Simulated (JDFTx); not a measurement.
An input for JDFTx (a modified build) (Li(110), linear PCM (GLSSA13), water, 0.1 M KF; bohr, hartree) and the course of its log:

```
lattice \
  8.1894305172 0.0000000000 0.0000000000 \
  0.0000000000 5.7908018465 0.0000000000 \
  0.0000000000 0.0000000000 56.8807563512
coords-type Lattice
ion Li 0.0000000000 0.0000000000 -0.1018059920 0
ion Li 0.5000000000 0.5000000000 -0.0509029960 0
ion Li 0.0000000000 0.0000000000 0.0000000000 0
ion Li 0.5000000000 0.5000000000 0.0509029960 0
ion Li 0.0000000000 0.0000000000 0.1018059920 0
ion-species pseudo/li_pbe_v1.4.upf
elec-cutoff 20 100
elec-ex-corr gga-PBE
coulomb-interaction Slab 001
coulomb-truncation-embed 0 0 0
kpoint-folding 6 8 1
elec-smearing Fermi 0.01
elec-n-bands 18
electronic-scf nIterations 100 energyDiffThreshold 1e-08
fluid LinearPCM
pcm-variant GLSSA13
fluid-solvent H2O
fluid-cation K+ 0.1
fluid-anion F- 0.1
fluid-minimize nIterations 400 knormThreshold 1e-11
wavefunction read vac.wfns
elec-initial-eigenvals vac.eigenvals
dump-name f0.$VAR
dump End State Ecomponents EigStats BandEigs Forces ElecDensity IonicPositions Fillings Kpoints Dtot FluidDebug BoundCharge FluidDensity
```

```
[one cycle in 5 is shown, and the last three; fluid-solver lines are left out]
	FillingsUpdate:  mu: -0.089408065  nElectrons: 15.000000
SCF: Cycle:  0   F: -36.177531700354400   dF: -1.163e-02   |Residual|: 1.132e-02   |deigs|: 4.213e-03
	FillingsUpdate:  mu: +0.003685692  nElectrons: 15.000000
SCF: Cycle:  5   F: -35.496675349286697   dF: +6.995e-01   |Residual|: 6.846e-02   |deigs|: 5.306e-02
	FillingsUpdate:  mu: -0.011183196  nElectrons: 15.000000
SCF: Cycle: 10   F: -36.044934570229429   dF: -1.538e-02   |Residual|: 3.755e-02   |deigs|: 1.529e-03
	FillingsUpdate:  mu: -0.049211071  nElectrons: 15.000000
SCF: Cycle: 15   F: -36.195249472336251   dF: +3.745e-05   |Residual|: 1.170e-02   |deigs|: 1.928e-03
	FillingsUpdate:  mu: -0.025722059  nElectrons: 15.000000
SCF: Cycle: 20   F: -36.180742057837762   dF: +8.440e-03   |Residual|: 1.954e-02   |deigs|: 3.757e-03
	FillingsUpdate:  mu: -0.036382086  nElectrons: 15.000000
SCF: Cycle: 25   F: -36.199533205233543   dF: +2.316e-03   |Residual|: 1.068e-02   |deigs|: 6.368e-03
	FillingsUpdate:  mu: -0.045265792  nElectrons: 15.000000
SCF: Cycle: 30   F: -36.201459383428364   dF: -8.751e-04   |Residual|: 7.216e-03   |deigs|: 1.285e-02
	FillingsUpdate:  mu: -0.022991831  nElectrons: 15.000000
SCF: Cycle: 35   F: -36.107255513889683   dF: +9.137e-02   |Residual|: 2.910e-02   |deigs|: 2.200e-02
	FillingsUpdate:  mu: -0.041404110  nElectrons: 15.000000
SCF: Cycle: 40   F: -36.195429960637973   dF: -5.832e-03   |Residual|: 1.331e-02   |deigs|: 1.200e-02
	FillingsUpdate:  mu: -0.036162624  nElectrons: 15.000000
SCF: Cycle: 45   F: -36.170897607259363   dF: +2.367e-02   |Residual|: 2.436e-02   |deigs|: 5.231e-03
	FillingsUpdate:  mu: -0.030892382  nElectrons: 15.000000
SCF: Cycle: 50   F: -36.195622821311261   dF: -1.358e-02   |Residual|: 1.727e-02   |deigs|: 5.484e-03
	FillingsUpdate:  mu: -0.053371475  nElectrons: 15.000000
SCF: Cycle: 55   F: -36.213626673712383   dF: -1.846e-03   |Residual|: 1.670e-02   |deigs|: 7.684e-03
	FillingsUpdate:  mu: -0.027770097  nElectrons: 15.000000
SCF: Cycle: 60   F: -36.203791031522279   dF: -2.250e-02   |Residual|: 1.485e-02   |deigs|: 5.947e-02
	FillingsUpdate:  mu: -0.025429743  nElectrons: 15.000000
SCF: Cycle: 65   F: -36.195628315377164   dF: +1.135e-02   |Residual|: 1.774e-02   |deigs|: 6.489e-03
	FillingsUpdate:  mu: -0.027608190  nElectrons: 15.000000
SCF: Cycle: 70   F: -36.192385931988937   dF: -1.049e-01   |Residual|: 1.773e-02   |deigs|: 1.181e-02
	FillingsUpdate:  mu: -0.023699019  nElectrons: 15.000000
SCF: Cycle: 75   F: -36.083082096917302   dF: +8.171e-02   |Residual|: 4.312e-02   |deigs|: 8.475e-03
	FillingsUpdate:  mu: -0.026306415  nElectrons: 15.000000
SCF: Cycle: 80   F: -36.050805900607649   dF: +1.359e-01   |Residual|: 4.743e-02   |deigs|: 9.783e-03
	FillingsUpdate:  mu: -0.034613285  nElectrons: 15.000000
SCF: Cycle: 85   F: -36.205758024884339   dF: -1.842e-02   |Residual|: 1.644e-02   |deigs|: 5.655e-03
	FillingsUpdate:  mu: -0.034138731  nElectrons: 15.000000
SCF: Cycle: 90   F: -36.187566227203860   dF: -3.575e-02   |Residual|: 1.985e-02   |deigs|: 1.170e-02
	FillingsUpdate:  mu: -0.029290178  nElectrons: 15.000000
SCF: Cycle: 95   F: -36.214396538804770   dF: -8.907e-03   |Residual|: 1.279e-02   |deigs|: 7.588e-03
	FillingsUpdate:  mu: -0.036728336  nElectrons: 15.000000
SCF: Cycle: 97   F: -36.187451047841662   dF: +2.692e-02   |Residual|: 2.422e-02   |deigs|: 9.741e-03
	FillingsUpdate:  mu: -0.029580662  nElectrons: 15.000000
SCF: Cycle: 98   F: -36.209833422483953   dF: -2.238e-02   |Residual|: 1.497e-02   |deigs|: 7.656e-03
	FillingsUpdate:  mu: -0.027468446  nElectrons: 15.000000
SCF: Cycle: 99   F: -36.214176134571197   dF: -4.343e-03   |Residual|: 1.400e-02   |deigs|: 4.775e-03
SCF: None of the convergence criteria satisfied after 100 iterations.
IonicMinimize: Iter:   0  F: -36.214176134571197  |grad|_K:  0.000e+00
IonicMinimize: Converged (|grad|_K<1.000000e-04).
```

This run gave no converged result. The electronic loop ended without meeting its threshold, so the last energy, levels and forces aren't results.
